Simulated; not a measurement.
A relaxation computed with an electronic-structure code, from input to last step.

```yaml
crystal:
  lattice:
    - [4.4381803344, 0.0, 0.0]
    - [-2.2190901672, 3.8435769161, 0.0]
    - [0.0, 0.0, 6.5617393554]
  atoms:
    - { symbol: Al, position: [0.0, 0.0, 0.0] }
    - { symbol: Al, position: [0.3333333333, 0.6666666667, 0.1427678369] }
    - { symbol: Al, position: [0.6666666667, 0.3333333333, 0.8572321631] }
    - { symbol: Sn, position: [0.3333333333, 0.6666666667, 0.6418466998] }
    - { symbol: Sn, position: [0.6666666667, 0.3333333333, 0.3581533002] }
basis:
  ecutwfc: 420
kpoints:
  mp_grid: { grid: [12, 12, 6] }
hamiltonian:
  xc: pbesol
scf:
  occupations: { method: gaussian, width: 0.1 }
output:
  forces: true
  stress: true
  eigenvalues: true
relax:
  adjacent_minimum: "off"
  f_tol: 0.01
  max_steps: 60
  cell: { stress_tol: 0.1 }
```

```bash
dft run input.yaml --threads 1 --pin off --max-ram 2560MiB --backend cpu --events-out ev --progress --plain --runs-dir out
```

Computed with DFT PBEsol, scalar-relativistic, plane waves, PAW.

Of 6 frames 5 are shown, positions in Å and forces in eV/Å; the SCF threshold varies from step to step. Steps run on the plane waves of an earlier cell, with a Pulay correction in the pressure. The basis is chosen afresh for the last frame, the zero of the energies, and at times for earlier ones too; energy and pressure step there, also at an unchanged geometry. The mark taken_back stands on steps that the optimiser undid.

```xyz
5
Lattice="4.4382 0.0000 0.0000 -2.2191 3.8436 0.0000 0.0000 0.0000 6.5617" Properties=species:S:1:pos:R:3:forces:R:3 pbc="T T T" step=1 free_energy_over_end_meV_per_atom=3.66 pressure_GPa=-0.14
Al    0.0000    0.0000    0.0000    0.0000    0.0000    0.0000
Al    0.0000    2.5624    0.9368    0.0000    0.0000   -0.0793
Al    2.2191    1.2812    5.6249    0.0000    0.0000    0.0793
Sn    0.0000    2.5624    4.2116    0.0000    0.0000    0.0970
Sn    2.2191    1.2812    2.3501    0.0000    0.0000   -0.0970
5
Lattice="4.4586 0.0000 0.0000 -2.2293 3.8613 0.0000 0.0000 0.0000 6.4855" Properties=species:S:1:pos:R:3:forces:R:3 pbc="T T T" step=2 free_energy_over_end_meV_per_atom=1.15 pressure_GPa=0.02
Al    0.0000    0.0000    0.0000    0.0000    0.0000    0.0000
Al    0.0000    2.5742    0.9003    0.0000    0.0000   -0.0213
Al    2.2293    1.2871    5.5852    0.0000    0.0000    0.0213
Sn    0.0000    2.5742    4.1873    0.0000    0.0000    0.0561
Sn    2.2293    1.2871    2.2982    0.0000    0.0000   -0.0561
5
Lattice="4.4902 0.0000 0.0000 -2.2451 3.8886 0.0000 0.0000 0.0000 6.3939" Properties=species:S:1:pos:R:3:forces:R:3 pbc="T T T" step=3 free_energy_over_end_meV_per_atom=0.20 pressure_GPa=0.13
Al    0.0000    0.0000    0.0000    0.0000    0.0000    0.0000
Al    0.0000    2.5924    0.8732    0.0000    0.0000    0.0468
Al    2.2451    1.2962    5.5207    0.0000    0.0000   -0.0468
Sn    0.0000    2.5924    4.1613    0.0000    0.0000   -0.0310
Sn    2.2451    1.2962    2.2326    0.0000    0.0000    0.0310
5
Lattice="4.5112 0.0000 0.0000 -2.2556 3.9068 0.0000 0.0000 0.0000 6.3363" Properties=species:S:1:pos:R:3:forces:R:3 pbc="T T T" step=4 free_energy_over_end_meV_per_atom=0.31 pressure_GPa=0.04 taken_back
Al    0.0000    0.0000    0.0000    0.0000    0.0000    0.0000
Al    0.0000    2.6046    0.8941    0.0000    0.0000   -0.0329
Al    2.2556    1.3023    5.4422    0.0000    0.0000    0.0329
Sn    0.0000    2.6046    4.1173    0.0000    0.0000    0.0397
Sn    2.2556    1.3023    2.2190    0.0000    0.0000   -0.0397
5
Lattice="4.4987 0.0000 0.0000 -2.2494 3.8960 0.0000 0.0000 0.0000 6.3879" Properties=species:S:1:pos:R:3:forces:R:3 pbc="T T T" step=6 free_energy_over_end_meV_per_atom=0.00 pressure_GPa=-0.07
Al    0.0000    0.0000    0.0000    0.0000    0.0000    0.0000
Al    0.0000    2.5973    0.8881    0.0000    0.0000    0.0028
Al    2.2494    1.2987    5.4998    0.0000    0.0000   -0.0028
Sn    0.0000    2.5973    4.1547    0.0000    0.0000    0.0045
Sn    2.2494    1.2987    2.2332    0.0000    0.0000   -0.0045
```

The run took 120 s on 1 thread of Arm Neoverse V1, with other jobs on the host, peak memory 0.5 GiB.